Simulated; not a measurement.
Crystals of one space group, with the same sites and like axis ratios (P4/nmm), relaxed and computed with PBEsol in a plane-wave PAW code.

```csv
crystal,a (Å),V (Å³/atom),"highest Γ mode, no LO–TO term (cm⁻¹)",B₀ by P(V) fit (GPa),spin order and moments (μB),ΔH_f (eV/atom)
Cr2C,3.077,8.88,577,334,moments vanished,0.15
Zr2C,…,…,…,…,not spin-polarised,…
Hf2C,3.584,14.55,417,178,not spin-polarised,0.10
Ta2C,3.485,13.09,460,268,not spin-polarised,0.31
```

Some entries are withheld; supply them.


- Zr2C, a (Å): 3.602
- Zr2C, V (Å³/atom): 14.93
- Zr2C, highest Γ mode, no LO–TO term (cm⁻¹): 412
- Zr2C, B₀ by P(V) fit (GPa): 169
- Zr2C, ΔH_f (eV/atom): -0.01

Constructed cells (a structure type filled with these elements, in neither database checked): Cr2C, P4/nmm (Cr on 2a, Cr on 2c, C on 2c); Zr2C, P4/nmm (Zr on 2a, Zr on 2c, C on 2c); Hf2C, P4/nmm (Hf on 2a, Hf on 2c, C on 2c); Ta2C, P4/nmm (Ta on 2a, Ta on 2c, C on 2c). Began spin-polarised and lost the moments: Cr2C, P4/nmm (Cr on 2a, Cr on 2c, C on 2c). All cells were relaxed under the symmetry of their starts (and spin orders); stability against distortions was not tested throughout. Rows with no word on spin ran without spin polarisation. Spin–orbit coupling is left out wherever it is not named.

Potentials: the earlier of the program's two PAW sets. The files were generated under PBE; for other functionals the program regenerates the frozen cores, and for LDA and PBEsol the local potential too.

Formation energies count from the lowest solids of the elements computed at the same level, not from gases.
